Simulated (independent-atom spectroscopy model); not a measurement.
Calculated for a thin film: kinematic factor at the mean atomic weight, Rutherford cross section in the laboratory frame with L'Ecuyer screening, area = atoms × cross section. Energy loss, isotope splitting and nuclear resonances are left out, resolution is ideal, and atoms about as light as the ion give no peak. Conditions: 1.5 MeV ⁴He ions, scattering angle 160°.

Question: Which composition gives this spectrum?

```tsv
energy (keV)	relative intensity
391	0.22
860	2.8
1135	100.0
1343	51.4
```

In this model the signal per atom, relative to the largest, is 0.00842 for the peak at 391, 0.0550 for the peak at 860, 0.195 for the peak at 1135, 1.00 for the peak at 1343.

A. Pr₂Fe₁₈Si₃C
B. Pr₂Fe₂Si₂C
C. Pr₂Fe₁₈Si₄C₃
D. Pr₂Fe₂₀Si₂C

Answer: D. Assignments: 391 C, 860 Si, 1135 Fe, 1343 Pr. Intensity over signal per atom gives C 0.22/0.00842 ≈ 26, Si 2.8/0.0550 ≈ 51, Fe 100.0/0.195 ≈ 510, Pr 51.4/1.00 ≈ 51, in the ratio 1 : 2 : 20 : 2.
